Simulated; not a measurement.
Input:

Input:
```yaml
crystal:
  lattice:
    - [-1.6874239225, 1.6874239225, 7.5744609131]
    - [1.6874239225, -1.6874239225, 7.5744609131]
    - [1.6874239225, 1.6874239225, -7.5744609131]
  atoms:
    - { symbol: Nb, position: [0.3998311712, 0.3998311712, 0.0] }
    - { symbol: Nb, position: [0.6001688288, 0.6001688288, 0.0] }
    - { symbol: Au, position: [0.1996684205, 0.1996684205, 0.0] }
    - { symbol: Au, position: [0.8003315795, 0.8003315795, 0.0] }
    - { symbol: Nb, position: [0.0, 0.0, 0.0] }
kpoints:
  mp_grid: { grid: [17, 17, 17] }
  band_path:
    path:
      - [[0.0, 0.0, 0.0], [0.0, 0.0, 0.5], [0.25, 0.25, 0.25], [0.0, 0.5, 0.0], [0.0, 0.0, 0.0], [0.5, 0.5, -0.5], [0.2624075192, 0.7375924808, -0.2624075192]]  # Γ-X-P-N-Γ-M-S
      - [[-0.2624075192, 0.2624075192, 0.2624075192], [0.0, 0.0, 0.0]]  # S_0-Γ
      - [[0.0, 0.0, 0.5], [-0.0248150383, 0.0248150383, 0.5]]  # X-R
      - [[0.5, 0.5, -0.0248150383], [0.5, 0.5, -0.5]]  # G-M
    npoints: 12
basis: { xc_grid: 2 }
hamiltonian:
  xc: pbesol
  pseudopotentials: { kind: paw }
scf:
  n_extra_bands: 10
  convergence: { dr2_threshold: 0.0000000001 }
  occupations: { method: gaussian, width: 0.1 }
checkpoint: { write: metal.run }
output:
  forces: true
  stress: true
  eigenvalues: true
  cutoff_correction: 700 eV
  dos:
    e_range: [-15.0, 12.0]
    de: 0.05
    nscf_kmesh: { grid: [26, 26, 26] }
    projected: { site_lists: { cell: [Au, Nb] } }
```

Output (shortened):

```
basis.fft_grid_basis auto: the FFT boxes are laid along the combinations [[1, 0, 1], [0, 1, 1], [0, 0, 1]] of the cell's own vectors, 3.375, 3.375 and 7.941 Å …
Pseudopotential: Nb, paw, valence charge 13
Pseudopotential: Au, paw, valence charge 19
Functional definition: PBEsol
Crystal: 5 atoms, lattice volume = 86.270 Å³
Basis set: ecut = 420 eV, 1701 PW (Γ), FFT grids on a1+a3, a2+a3, a3, exchange–correlation on 48×48×108 points (8 copies of the dense FFT grid, shifted against one another)
Bands: 49, of which v1, the nominal top of the filled ones, is band 39 counted from 1 (38 counted from 0)
Symmetry: 16 space group operations
Space group: I4/mmm (ITA 139), of the structure as read, at distance tolerance 4.4e-5 Å
k-points: 405 of 4913
SCF iter   1: F=—  HF=-39501.506516 eV  |F-HF|=—  |Δ(HF+E_count)|=         —  Δρ=6.54e-3  dr2=2.97e-2  ethr=1.77e-3  ⟨swp⟩=5.8  Hψ=63748  notcnv=0  defer=1
preconditioner: auto → Kerker (q_TF=auto, 2.677 Å⁻¹)
SCF iter   2: F=—  HF=-39501.504070 eV  |F-HF|=—  |Δ(HF+E_count)|=   2.45e-3  Δρ=3.40e-3  dr2=7.99e-3  ethr=3.86e-5  ⟨swp⟩=2.1  Hψ=28975  notcnv=0  defer=1
SCF iter   3: F=—  HF=-39501.502062 eV  |F-HF|=—  |Δ(HF+E_count)|=   2.01e-3  Δρ=4.92e-4  dr2=2.64e-4  ethr=1.04e-5  ⟨swp⟩=2.0  Hψ=26026  notcnv=0  defer=1
SCF iter   4: F=—  HF=-39501.502018 eV  |F-HF|=—  |Δ(HF+E_count)|=   4.44e-5  Δρ=9.28e-5  dr2=1.88e-5  ethr=3.43e-7  ⟨swp⟩=2.0  Hψ=22884  notcnv=0  defer=1
SCF iter   5: F=—  HF=-39501.502011 eV  |F-HF|=—  |Δ(HF+E_count)|=   6.86e-6  Δρ=2.12e-5  dr2=1.02e-6  ethr=2.45e-8  ⟨swp⟩=2.0  Hψ=23531  notcnv=0  defer=1
SCF iter   6: F=—  HF=-39501.502012 eV  |F-HF|=—  |Δ(HF+E_count)|=   7.75e-7  Δρ=4.14e-6  dr2=3.16e-8  ethr=1.32e-9  ⟨swp⟩=2.0  Hψ=24014  notcnv=0  defer=1
SCF iter   7: F=—  HF=-39501.502012 eV  |F-HF|=—  |Δ(HF+E_count)|=   3.13e-9  Δρ=1.17e-6  dr2=3.52e-9  ethr=4.11e-11  ⟨swp⟩=2.2  Hψ=28454  notcnv=0  defer=1
SCF iter   8: F=—  HF=-39501.502012 eV  |F-HF|=—  |Δ(HF+E_count)|=  5.09e-10  Δρ=3.93e-7  dr2=3.01e-10  ethr=4.57e-12  ⟨swp⟩=2.0  Hψ=22461  notcnv=0  defer=1
SCF iter   9: F=-39501.502012 eV  HF=-39501.502012 eV  |F-HF|=2.91e-11  |Δ(HF+E_count)|=  2.91e-11  Δρ=9.16e-8  dr2=7.21e-12  ethr=1.00e-12  ⟨swp⟩=7.8  Hψ=68002  notcnv=0
SCF 1 converged in 9 iterations: F = -39501.502012 eV  dr2 = 7.21e-12
NSCF: frozen V_eff on 112 k-points
NSCF: frozen V_eff on 1330 k-points
SCF converged after 9 iterations
Free energy (F): -39501.502012 eV
Harris-Foulkes:  -39501.502012 eV  (|F-HF|=2.91e-11)
Internal energy: -39501.484595 eV  (E = F + TS)
E sigma→0 (E₀):  -39501.493303 eV
Entropy (-TS):   -0.017417 eV (-3.483 meV/atom)
Estimated correction to a cutoff of 700 eV: -0.004403 eV
Fermi energy:    19.607700 eV
--- Per-component energies (eV) ---
  E_band       = -627.710177
  E_kinetic    = 2394.336282
  E_local      = -6078.957821  (includes V_loc(G=0)·N_el)
  E_nonlocal   = 513.390077
  E_hartree    = 2391.855665
  E_xc         = -979.324751
  E_vxc        = -1190.347545  (∫ρ·V_xc dr)
  E_paw        = -28181.687194  (= ΣΔE_a)
  E_vpaw       = -1049.845372  (= ΣTr[D̂ρ^β])
  E_aug_tail   = 0.002772  (compensation charges beyond the density's cutoff)
  E_ewald      = -9562.284710
  E_core_change = 1.185085  (= ΣΔE_core)
  E_smearing   = -0.017417  (= −TS)
  E_closure    =  0.000000  (closes the sum)
  Σ components = -39501.502012   (vs F -39501.502012, Δ=0.00e0)
  [band-id]    e_kinetic+e_local+e_nonlocal+2·e_hartree+e_vxc+e_vpaw+e_augmentation_tail = -627.710277   (vs E_band -627.710177, Δ=-1.00e-4)
--- Forces (eV/Å), atoms counted from 1 ---
  atom   1  Nb     0.00000000     0.00000000     0.00018011
  atom   2  Nb     0.00000000     0.00000000    -0.00018011
  atom   3  Au     0.00000000     0.00000000    -0.00058770
  atom   4  Au     0.00000000     0.00000000     0.00058770
  atom   5  Nb     0.00000000     0.00000000     0.00000000
  max |Σ_I F_I| component: 4.34e-18 eV/Å
--- Stress (GPa, compression-positive) ---
        0.001120       0.000000       0.000000
        0.000000       0.001120       0.000000
        0.000000       0.000000       0.003627
  P = ⅓ Tr σ = 0.0020 GPa (0.020 kbar)
--- Band table (eV; the first three rows and the last of 405) ---
  k-point 0: bands = ["-86.6335", "-86.6229", "-38.0796", "-38.0169", "-38.0126", "-38.0126", "-37.9273", "-37.9273", "-35.2284", "-35.1631", "-34.4554", "-11.4562", "-11.3849", "-11.3849", "-11.3179", "-11.1833", "-11.1833", "-10.6002", "-10.3383", …
  k-point 1: bands = ["-86.6333", "-86.6231", "-38.0794", "-38.0277", "-38.0135", "-38.0000", "-37.9302", "-37.9274", "-35.2250", "-35.1621", "-34.4569", "-11.4883", "-11.3956", "-11.3466", "-11.3330", "-11.1897", "-11.1887", "-10.5823", "-10.3570", …
  k-point 2: bands = ["-86.6328", "-86.6236", "-38.0787", "-38.0375", "-38.0162", "-37.9850", "-37.9386", "-37.9276", "-35.2158", "-35.1592", "-34.4608", "-11.5268", "-11.4263", "-11.3752", "-11.2966", "-11.2080", "-11.1926", "-10.5443", "-10.4033", …
  k-point 404: bands = ["-86.6334", "-86.6230", "-38.0793", "-38.0249", "-38.0118", "-38.0051", "-37.9281", "-37.9280", "-35.2249", "-35.1644", "-34.4562", "-11.4728", "-11.3791", "-11.3702", "-11.3273", "-11.1915", "-11.1833", "-10.5940", "-10.3440", …
```

Cost: very roughly 7 core-minutes on shared cores.

The workflow started from an entry of the Crystallography Open Database (COD). Its standing as an ambient phase is unchecked. The PBEsol relaxation kept the symmetry of its start; its stability against distortions is not shown here. No spin polarisation was allowed. Scalar-relativistic: spin–orbit coupling is off unless named, which matters more the heavier the elements.

Potentials: the later of the program's two PAW sets.

The program is a plane-wave DFT code.
